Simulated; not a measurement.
An unnamed-code run. Input:

Unnamed-code input:
```yaml
crystal:
  lattice:
    - [4.1727167654, 0.0, 0.0]
    - [-2.0863583827, 3.6136787216, 0.0]
    - [0.0, 0.0, 13.6644215433]
  atoms:
    - { symbol: In, position: [0.6666666667, 0.3333333333, 0.0000096715] }
    - { symbol: P, position: [0.6666666667, 0.3333333333, 0.1876954447] }
    - { symbol: In, position: [0.0, 0.0, 0.2501131929] }
    - { symbol: P, position: [0.0, 0.0, 0.4371816909] }
    - { symbol: In, position: [0.3333333333, 0.6666666667, 0.5000096715] }
    - { symbol: P, position: [0.3333333333, 0.6666666667, 0.6876954447] }
    - { symbol: In, position: [0.0, 0.0, 0.7501131929] }
    - { symbol: P, position: [0.0, 0.0, 0.9371816909] }
kpoints:
  mp_grid: { grid: [8, 8, 2] }
  band_path:
    path:
      - [[0.0, 0.0, 0.0], [0.5, 0.0, 0.0], [0.3333333333, 0.3333333333, 0.0], [0.0, 0.0, 0.0], [0.0, 0.0, 0.5], [0.5, 0.0, 0.5], [0.3333333333, 0.3333333333, 0.5], [0.0, 0.0, 0.5]]  # Γ-M-K-Γ-A-L-H-A
      - [[0.5, 0.0, 0.5], [0.5, 0.0, 0.0]]  # L-M
      - [[0.3333333333, 0.3333333333, 0.5], [0.3333333333, 0.3333333333, 0.0]]  # H-K
      - [VBM, CBM]
    npoints: 12
hamiltonian:
  xc: r2scan
  pseudopotentials: { kind: paw }
scf:
  n_extra_bands: 16
  convergence: { dr2_threshold: 0.0000000001 }
  occupations: { method: fixed }
checkpoint: { write: static.run }
output:
  forces: true
  stress: true
  eigenvalues: true
  cutoff_correction: 700 eV
  dos:
    e_range: [-15.0, 12.0]
    de: 0.05
    nscf_kmesh: { grid: [12, 12, 3] }
    projected: { site_lists: { cell: [In, P] } }
```

Output (shortened):

```
Pseudopotentials: kind: paw
Pseudopotential: In, paw, valence charge 13
Pseudopotential: P, paw, valence charge 5
Functional definition: r2SCAN
Crystal: 8 atoms, lattice volume = 206.044 Å³
Basis set: ecut = 500 eV, 5227 PW (Γ), exchange–correlation on 128×128×400 points (64 copies of the dense FFT grid, shifted against one another)
Bands: 52, of which v1, the nominal top of the filled ones, is band 36 counted from 1 (35 counted from 0)
Symmetry: 12 space group operations
Space group: P63mc (ITA 186), of the structure as read, at distance tolerance 5.9e-5 Å
k-points: 20 of 128
PAW frozen core: In, regenerated for the run's functional
PAW frozen core: P, regenerated for the run's functional
Initial wavefunctions: pseudopotential atomic-orbital guess
Eigensolver: davidson
Functional: x = r2scan, c = r2scan; τ floored in thin density (d = 2e-4 eV/Å³)
SCF iter   1: F=—  HF=-25486.907546 eV  |F-HF|=—  |Δ(HF+E_count)|=         —  Δρ=6.64e-3  dr2=7.04e-2  dr2_τ=4.16e-2  ethr=1.77e-3  ⟨swp⟩=5.0  Hψ=3987  notcnv=0  defer=255
all-band conjugate gradients solve this SCF's bands
preconditioner: auto → Resta (q_TF=auto, 2.290 Å⁻¹)
SCF iter   2: F=—  HF=-25486.935511 eV  |F-HF|=—  |Δ(HF+E_count)|=   2.80e-2  Δρ=2.48e-3  dr2=7.95e-3  dr2_τ=3.75e-4  ethr=9.77e-5  ⟨swp⟩=3.0  Hψ=1990  notcnv=0  defer=279
SCF iter   3: F=—  HF=-25486.936194 eV  |F-HF|=—  |Δ(HF+E_count)|=   6.83e-4  Δρ=8.73e-4  dr2=1.27e-3  dr2_τ=3.07e-5  ethr=1.10e-5  ⟨swp⟩=2.8  Hψ=1411  notcnv=0  defer=280
SCF iter   4: F=—  HF=-25486.936483 eV  |F-HF|=—  |Δ(HF+E_count)|=   2.90e-4  Δρ=8.56e-5  dr2=2.14e-5  dr2_τ=5.73e-7  ethr=1.76e-6  ⟨swp⟩=2.7  Hψ=1275  notcnv=0  defer=280
SCF iter   5: F=—  HF=-25486.936488 eV  |F-HF|=—  |Δ(HF+E_count)|=   4.86e-6  Δρ=2.56e-5  dr2=2.29e-6  dr2_τ=1.50e-7  ethr=2.97e-8  ⟨swp⟩=2.0  Hψ=1545  notcnv=0  defer=279
SCF iter   6: F=—  HF=-25486.936512 eV  |F-HF|=—  |Δ(HF+E_count)|=   2.43e-5  Δρ=7.19e-6  dr2=1.46e-7  dr2_τ=6.08e-9  ethr=3.18e-9  ⟨swp⟩=2.3  Hψ=1596  notcnv=0  defer=279
SCF iter   7: F=—  HF=-25486.936513 eV  |F-HF|=—  |Δ(HF+E_count)|=   3.92e-8  Δρ=2.44e-6  dr2=3.22e-8  dr2_τ=1.45e-9  ethr=2.03e-10  ⟨swp⟩=2.8  Hψ=1638  notcnv=0  defer=279
SCF iter   8: F=—  HF=-25486.936513 eV  |F-HF|=—  |Δ(HF+E_count)|=   2.18e-9  Δρ=4.60e-7  dr2=7.80e-10  dr2_τ=3.53e-11  ethr=4.48e-11  ⟨swp⟩=3.0  Hψ=1778  notcnv=0  defer=279
SCF iter  10: F=-25486.936513 eV  HF=-25486.936513 eV  |F-HF|=1.09e-11  |Δ(HF+E_count)|=  5.46e-11  Δρ=5.61e-8  dr2=7.03e-12  dr2_τ=3.12e-13  ethr=1.00e-12  ⟨swp⟩=4.5  Hψ=2872  notcnv=0
SCF 1 converged in 10 iterations: F = -25486.936513 eV  dr2 = 7.03e-12
NSCF: frozen V_eff on 28 k-points
NSCF: frozen V_eff on 28 k-points
NSCF: frozen V_eff on 21 k-points
NSCF: frozen V_eff on 5 k-points
NSCF: frozen V_eff on 3 k-points
NSCF: frozen V_eff on 3 k-points
NSCF: frozen V_eff on 3 k-points
NSCF: frozen V_eff on 3 k-points
NSCF: frozen V_eff on 3 k-points
NSCF: frozen V_eff on 124 k-points
NSCF: frozen V_eff on 38 k-points
SCF converged after 10 iterations
Free energy (F): -25486.936513 eV
Harris-Foulkes:  -25486.936513 eV  (|F-HF|=1.09e-11)
Internal energy: -25486.936513 eV  (E = F + TS)
E sigma→0 (E₀):  -25486.936513 eV
Estimated correction to a cutoff of 700 eV: -0.003742 eV
Fermi energy:    6.548990 eV
--- Per-component energies (eV) ---
  E_band       = -263.825936
  E_kinetic    = 1250.751170
  E_local      = -5659.407051  (includes V_loc(G=0)·N_el)
  E_nonlocal   = 1606.091094
  E_hartree    = 2235.653123
  E_xc         = -1035.027204
  E_vxc        = -683.576388  (∫ρ·V_xc dr)
  E_paw        = -19045.626965  (= ΣΔE_a)
  E_vpaw       = -1289.820450  (= ΣTr[D̂ρ^β])
  E_aug_tail   = 0.000033  (compensation charges beyond the density's cutoff)
  E_vtau       = 40.829335  (kinetic-family band-sum trace: ∫τ·v_τ [+ j·A + Jᵃ·Aᵃ] dr)
  E_ewald      = -4842.869527
  E_core_change = 3.498815  (= ΣΔE_core)
  E_smearing   =  0.000000  (= −TS)
  E_closure    =  0.000000  (closes the sum)
  Σ components = -25486.936513   (vs F -25486.936513, Δ=0.00e0)
  [band-id]    e_kinetic+e_local+e_nonlocal+2·e_hartree+e_vxc+e_vpaw+e_augmentation_tail+e_vtau = -263.826012   (vs E_band -263.825936, Δ=-7.62e-5)
--- Forces (eV/Å), atoms counted from 1 ---
  atom   1  In     0.00000000     0.00000000    -0.00020485
  atom   2  P      0.00000000     0.00000000     0.00018408
  atom   3  In     0.00000000     0.00000000    -0.00016091
  atom   4  P      0.00000000     0.00000000     0.00018145
  atom   5  In     0.00000000     0.00000000    -0.00020485
  atom   6  P      0.00000000     0.00000000     0.00018408
  atom   7  In     0.00000000     0.00000000    -0.00016091
  atom   8  P      0.00000000     0.00000000     0.00018145
  max |Σ_I F_I| component: 4.61e-7 eV/Å
--- Stress (GPa, compression-positive) ---
       -0.000674       0.000000       0.000000
        0.000000      -0.000674       0.000000
        0.000000       0.000000       0.000370
  P = ⅓ Tr σ = -0.0003 GPa (-0.003 kbar)
  The stress holds the Pulay correction. Without it, at fixed plane waves, as pw.x and ABINIT print it: P = -0.0152 GPa
  The stress includes an estimate of the error left by incomplete SCF convergence (largest component 0.0000 GPa).
--- Band table (eV; the first three rows and the last of 20) ---
  k-point 0: bands = ["-8.2572", "-8.2002", "-8.1977", "-8.1364", "-8.1333", "-8.1333", "-8.1222", "-8.1222", "-8.1100", "-8.1100", "-8.1018", "-8.1018", "-7.9879", "-7.9879", "-7.9848", "-7.9848", "-7.9717", "-7.9717", "-7.9653", "-7.9653", "-5.3157", "-4.6363", "-4.6280", "-3.5888", "0.7675", "3.0682", "3.0838", "5.5427", "5.5427", "5.9697", "5.9697", "6.0046", "6.0046", "6.4937", "6.5490", "6.5490", "7.6145", "8.2207", "8.5358", "8.8191", "10.8986", "10.8986", "11.0380", "11.3374", "11.3374", "11.7878", "11.7878", "12.0216", "12.0216", "12.1319", "12.2123", "14.3856"]
  k-point 1: bands = ["-8.2405", "-8.2405", "-8.1553", "-8.1553", "-8.1287", "-8.1287", "-8.1287", "-8.1287", "-8.1050", "-8.1050", "-8.1050", "-8.1050", "-7.9865", "-7.9865", "-7.9865", "-7.9865", "-7.9683", "-7.9683", "-7.9683", "-7.9683", "-5.1353", "-5.1353", "-3.9640", "-3.9640", "1.4681", "1.4681", "5.0061", "5.0061", "5.6643", "5.6643", "5.6643", "5.6643", "6.3670", "6.3670", "6.3670", "6.3670", "8.3352", "8.3352", "8.6007", "8.6007", "11.0754", "11.0754", "11.1053", "11.1053", "11.1053", "11.1053", "11.9006", "11.9006", "11.9006", "11.9006", "13.6955", "13.6955"]
  k-point 2: bands = ["-8.2646", "-8.2164", "-8.2111", "-8.1527", "-8.1296", "-8.1258", "-8.1133", "-8.1114", "-8.1026", "-8.1010", "-8.0947", "-8.0918", "-7.9942", "-7.9894", "-7.9859", "-7.9818", "-7.9770", "-7.9713", "-7.9691", "-7.9626", "-5.1539", "-4.4916", "-4.4831", "-3.4741", "0.8503", "2.9715", "2.9913", "4.6075", "5.1407", "5.2070", "5.2746", "5.4215", "5.7564", "5.7742", "6.3253", "6.3905", "8.5453", "9.0208", "9.2464", "9.5739", "10.6417", "10.8838", "11.0181", "11.1757", "11.4231", "11.7948", "11.8573", "12.0384", "12.1084", "12.5994", "12.6977", "13.8528"]
  k-point 19: bands = ["-8.2917", "-8.2917", "-8.2746", "-8.2746", "-8.0881", "-8.0881", "-8.0727", "-8.0727", "-8.0637", "-8.0637", "-8.0501", "-8.0501", "-8.0004", "-8.0004", "-7.9833", "-7.9833", "-7.9790", "-7.9790", "-7.9619", "-7.9619", "-3.2387", "-3.2387", "-3.0025", "-3.0025", "0.9365", "0.9365", "1.1278", "1.1278", "3.1524", "3.1524", "3.6892", "3.6892", "4.3876", "4.3876", "4.9062", "4.9062", "9.4813", "9.4813", "10.2004", "10.2004", "11.2436", "11.2436", "11.6883", "11.6883", "12.5901", "12.5901", "13.0148", "13.0148", "14.0378", "14.0378", "14.5409", "14.5409"]
  band table: 52 of 52 bands, residual norms ≤ 1.0e-3 eV
```

Cost: roughly 4 core-minutes on shared cores.

Space group P6_3mc. The start of the workflow was typed in or built on a structure type; the Crystallography Open Database copy checked does not list it. It is not the phase usual at ambient conditions (space group No. 216). The r²SCAN relaxation kept the symmetry of its start; its stability against distortions is not shown here. Scalar-relativistic: spin–orbit coupling is off unless named, which matters more the heavier the elements.

Potentials: the later of the program's two PAW sets.

The unnamed code is a plane-wave DFT program.
